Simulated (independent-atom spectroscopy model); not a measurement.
Line intensities are computed for a thin foil, without absorption or detector efficiency. Only a fixed set of main lines is modelled (Kα, Kβ; from Sc Lℓ, Lη, Lα, Lβ1-4,6,15, Lγ1-3; from Gd Mα and Mβ, which are rough), and Siegbahn partners within 80 eV are merged at their weighted mean. Lines under 0.5 % are left out. Conditions: 60 keV beam, spectrum up to 10 keV.

Problem. Which composition gives this spectrum?

| energy (keV) | relative intensity |
| --- | --- |
| 0.277 | 16.6 |
| 0.556 | 10.7 |
| 0.568 | 3.1 |
| 0.637 | 80.4 |
| 0.648 | 24.9 |
| 0.720 | 4.9 |
| 0.957 | 2.0 |
| 0.984 | 0.83 |
| 1.098 | 38.4 |
| 1.125 | 17.5 |
| 1.193 | 2.1 |
| 5.895 | 100.0 |
| 6.490 | 13.4 |
| 9.243 | 25.3 |

In this model the signal per atom, relative to the largest, is 0.432 for the peak at 0.277, 0.868 for the peak at 5.895, 1.00 for the peak at 1.098.

A. Mn₂GaC₂
B. Mn₃GaC
C. Mn₂Ga₂C
D. Mn₂GaC

Solution. B. Assignments: 0.277 C Kα1,2, 0.556 Mn Lℓ, 0.568 Mn Lη, 0.637 Mn Lα1,2, 0.648 Mn Lβ1, 0.720 Mn Lβ3,4, 0.957 Ga Lℓ, 0.984 Ga Lη, 1.098 Ga Lα1,2, 1.125 Ga Lβ1, 1.193 Ga Lβ3,4, 5.895 Mn Kα1,2, 6.490 Mn Kβ1,3, 9.243 Ga Kα1,2. Intensity over signal per atom gives C 16.6/0.432 ≈ 38, Mn 100.0/0.868 ≈ 120, Ga 38.4/1.00 ≈ 38, in the ratio 1 : 3 : 1.
